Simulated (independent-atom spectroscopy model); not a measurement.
# EuCuBi: electron backscattering and penetration

Material: EuCuBi, density 8.7 g/cm³ (from a DFT-relaxed cell). Monte Carlo simulation with 6000 electron tracks, free-atom Dirac elastic cross sections and the Joy-Luo stopping power; no straggling, secondaries or channelling.

Beam tilt 45° from the normal.

```
beam (keV)  backscatter coefficient  mean exit energy / beam energy  depth holding 99 % of tracks (nm)  median deposition depth (nm)  radius holding 90 % of exits (nm)
         2                     0.49                            0.74                                 40                           9.5                                 20
         5                     0.52                            0.77                                130                            34                                 70
        15                     0.52                            0.79                                680                           180                                380
```

Run: 0.52 s of CPU time on 1 thread of Intel(R) Xeon(R) Processor @ 2.60GHz (shared host), peak memory 0.87 GiB.
